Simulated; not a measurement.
HfO₂ (P4_2/nmc), relaxed and computed with several functionals (plane waves, PAW).

```csv
functional,a (Å),c (Å),V (Å³/atom),gap (eV),ΔH_f (eV/atom),B₀ by P(V) fit (GPa),electron conductivity mass (mₑ)
r²SCAN,3.577,5.203,11.09,5.27,-3.73,191,0.93
PBE,[?],[?],[?],[?],[?],[?],[?]
PBEsol,3.567,5.166,10.96,4.57,-3.48,193,0.85
```

Problem. Some entries are withheld; supply them.

Solution. 
- PBE, a (Å): 3.604
- PBE, c (Å): 5.265
- PBE, V (Å³/atom): 11.40
- PBE, gap (eV): 4.67
- PBE, ΔH_f (eV/atom): -3.39
- PBE, B₀ by P(V) fit (GPa): 165
- PBE, electron conductivity mass (mₑ): 0.93

Not the usual ambient phase: HfO2, P4_2/nmc (Hf on 2a, O on 4d). All cells were relaxed under the symmetry of their starts (and spin orders); stability against distortions was not tested throughout. Rows with no word on spin ran without spin polarisation. Scalar-relativistic: spin–orbit coupling is off unless named, which matters more the heavier the elements.

Potentials: the later of the program's two PAW sets.

The program is a plane-wave DFT code.

Formation energies count from the lowest solids of the elements computed at the same level, not from gases.
